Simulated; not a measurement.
**MgO and its competing phases**

All numbers below come from DFT PBE, scalar-relativistic, plane waves, PAW. Settings: cutoff 420 eV, Γ-centred meshes spaced at most about 0.3 Å⁻¹, and about 0.25 Å⁻¹ or finer for metals (2π included), Gaussian smearing. No spin polarisation.

The zero of energy is the elements' standard structures at the same level (O₂ as a molecule); no fitted shifts are applied.

All energies are static (0 K, no zero-point motion).

The competitors are the elements and 2 reference phases of this chemical system (from databases or known types: MgO, MgO2), relaxed at the same level; other known phases may be missing.

The candidate was reached from: close-packed anion layers stacked AAB.

```
Mg O
1.0
     3.12070    0.00000    0.00000
    -1.56035    2.70261    0.00000
     0.00000    0.00000    8.55960
Mg O
3 3
Cartesian
  1.5604 0.9009 0.0000
  0.0000 1.8017 2.4959
  0.0000 1.8017 6.0637
  0.0000 0.0000 7.2283
  0.0000 0.0000 1.3313
  0.0000 1.8017 4.2798
```

Question: Where does it stand against these competitors?

Answer: Not the lowest form: another structure of the same formula lies lower. Its formation energy is -2.017 eV/atom. The lowest competing phase at this composition is this:

| phase | space group | source | share of atoms | ΔE_f (eV/atom) |
| --- | --- | --- | --- | --- |
| MgO | Fm-3m (No. 225) | Materials Project | 1.0000 | -2.685 |

The candidate lies 0.67 eV/atom above this phase. The candidate matches no cell in the subsets of the Crystallography Open Database and the Materials Project at hand. The margin is far too high for a likely synthesis.
